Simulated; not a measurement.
K2PtCl4 (P4/mmm), relaxed with PBEsol (plane waves, PAW): a = 6.9571 Å, b = 6.9571 Å, c = 4.1304 Å, α = 90.00°, β = 90.00°, γ = 90.00°.

- gap (eV): 1.85
- B₀ by P(V) fit (GPa): 14.0

### Question
The same phase is relaxed and computed with HSE06 in the same code. What are the cell and these values now?

### Answer
a = b = 7.104 Å, c = 4.214 Å, α = β = γ = 90.00°.

- gap (eV): 3.47
- B₀ by P(V) fit (GPa): 12.8

Standing as an ambient phase not checked: K2PtCl4, P4/mmm (K on 2e, Pt on 1a, Cl on 4j). All cells were relaxed under the symmetry of their starts (and spin orders); stability against distortions was not tested throughout. Rows with no word on spin ran without spin polarisation. Scalar-relativistic: spin–orbit coupling is off unless named, which matters more the heavier the elements.

Potentials: the later of the program's two PAW sets.

The program is a plane-wave DFT code.
